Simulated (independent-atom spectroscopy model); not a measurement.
## X-ray reflectivity of TiN / Al₂O₃

Calculated: specular X-ray reflectivity by Parratt recursion with Névot-Croce roughness and Henke factors; no beam divergence or background; θ is the grazing angle of incidence, not 2θ. Photon energy 8047.8 eV; layers from the top.

```tsv
layer	density (g/cm³)	thickness (nm)	roughness of its top (nm)
TiN	5.1	4.98	0.35
Al₂O₃	3.95	substrate	0.11
```

(θ (°), log₁₀ R): (0.100, -0.02), (0.150, -0.03), (0.200, -0.04), (0.250, -0.07), (0.300, -0.48), (0.350, -0.94), (0.400, -1.21), (0.450, -1.44), (0.500, -1.64), (0.550, -1.84), (0.600, -2.03), (0.650, -2.22), (0.700, -2.42), (0.750, -2.62), (0.800, -2.82), (0.850, -3.02), (0.900, -3.20), (0.950, -3.35), (1.000, -3.46), (1.050, -3.51), (1.100, -3.54), (1.150, -3.56), (1.200, -3.58), (1.250, -3.61), (1.300, -3.64), (1.350, -3.70), (1.400, -3.77), (1.450, -3.85), (1.500, -3.96), (1.550, -4.07), (1.600, -4.21), (1.650, -4.36), (1.700, -4.52), (1.750, -4.68), (1.800, -4.81), (1.850, -4.89), (1.900, -4.92), (1.950, -4.90), (2.000, -4.86), (2.050, -4.83), (2.100, -4.82), (2.150, -4.82), (2.200, -4.84), (2.250, -4.88), (2.300, -4.94), (2.350, -5.02), (2.400, -5.12), (2.450, -5.25), (2.500, -5.40), (2.550, -5.59), (2.600, -5.80), (2.650, -6.02), (2.700, -6.18), (2.750, -6.22), (2.800, -6.14), (2.850, -6.02), (2.900, -5.92), (2.950, -5.85), (3.000, -5.80), (3.050, -5.79)

The reflectivity stays below one half from 0.3° on. Away from its ends the grid shows 2 minima deeper than 0.02 in log₁₀ R, and log₁₀ R is -5.8 at 3.05°.
